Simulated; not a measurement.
Starting cell, TiO$_{2}$ (anatase):

```
TiO2
1.0
   -1.88489     1.88489     4.77588
    1.88489    -1.88489     4.77588
    1.88489     1.88489    -4.77588
Ti O
2 4
Cartesian
  0.00000   0.00000   4.77588
  1.88489   0.00000   2.38794
  0.00000   0.00000   2.79363
  1.88489   0.00000   0.40569
  1.88489   0.00000   4.37019
  0.00000   0.00000   6.75813
```

Scan: atom 6 (O, nearest neighbour Ti at 1.928 Å; its periodic images, 3.77 Å or more away, move with it) is displaced along Cartesian [110], direction (0.707, 0.707, 0.000) in Cartesian axes, by s. The other atoms stay.

Method: PBEsol (plane waves to 420 eV, PAW, scalar-relativistic). k mesh 10×10×10 (Γ-centred), Fermi-Dirac smearing 0.05 eV. E stands for the smeared free energy. Left out: 4 of 11 points, with atoms too close for the PAW data. F⊥ is the part of the force across the line. TiO2 is run without spin polarisation. TiO2 was relaxed with its symmetry unable to fall. The zero of ΔE is the undisplaced structure.

```tsv
s (Å)	|F⊥| (eV/Å)	ΔE (meV/cell)
-0.348	?	590
-0.232	1.541	?
-0.116	0.686	61
0.000	0.000	0
0.116	0.686	61
0.232	1.541	?
0.348	?	590
```

Question: Some entries are withheld; supply them.

Answer: 
- -0.348, |F⊥| (eV/Å): 2.717
- -0.232, ΔE (meV/cell): 252
- 0.232, ΔE (meV/cell): 252
- 0.348, |F⊥| (eV/Å): 2.717

(For displaced atoms, the force is minus the slope of the energy, and its curvature is a force constant, which sets phonon frequencies.)
